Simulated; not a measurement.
Ru:
```xyz
2
Lattice="3.9171 0.0000 0.0000 -1.9585 3.3923 0.0000 0.0000 0.0000 26.0000" Properties=species:S:1:pos:R:3 pbc="T T F"
Ru     0.0000     2.2615    13.0000
Ru     1.9585     1.1308    13.0000
```
The layer is periodic in x and y and isolated along z.

In-plane strain on the r²SCAN+D4-relaxed layer, atoms relaxed; r²SCAN+D4 in a plane-wave PAW code. Strained cells keep their symmetry and size, so buckling under compression is not allowed; words on stability below refer to the unstrained layer.

```
strain x / y (%)  ΔE (meV/atom)  tension xx (N/m)  tension yy (N/m)  work function (eV)
----------------  -------------  ----------------  ----------------  ------------------
-4 / -4                     ___               ___               ___                 ___
-2 / -2                    32.1             -4.10             -4.10                5.79
-1 / 0                      ___               ___               ___                 ___
0 / 0                       0.0              0.00              0.00                5.78
1 / 0                       2.0              0.94              0.82                5.78
2 / 2                      27.7              3.16              3.16                5.77
4 / 4                     103.4              5.58              5.58                5.75
```

Question: Some entries are withheld; supply them.

Answer: 
- -1 / 0, ΔE (meV/atom): 2.1
- -1 / 0, tension xx (N/m): -1.01
- -1 / 0, tension yy (N/m): -0.84
- -1 / 0, work function (eV): 5.78
- -4 / -4, ΔE (meV/atom): 138.2
- -4 / -4, tension xx (N/m): -9.30
- -4 / -4, tension yy (N/m): -9.30
- -4 / -4, work function (eV): 5.80

Space group P6/mmm (flat honeycomb-type). The layer was typed in or built on a layer type; whether it exists free-standing was not checked. It is flat by the symmetry kept. The cell was relaxed with r²SCAN+D4 under the symmetry of its start; its stability against distortions is not shown here. The workflow began spin-polarised and lost its moments. The pairwise dispersion correction was not fitted to metals.

Potentials: the later of the program's two PAW sets.
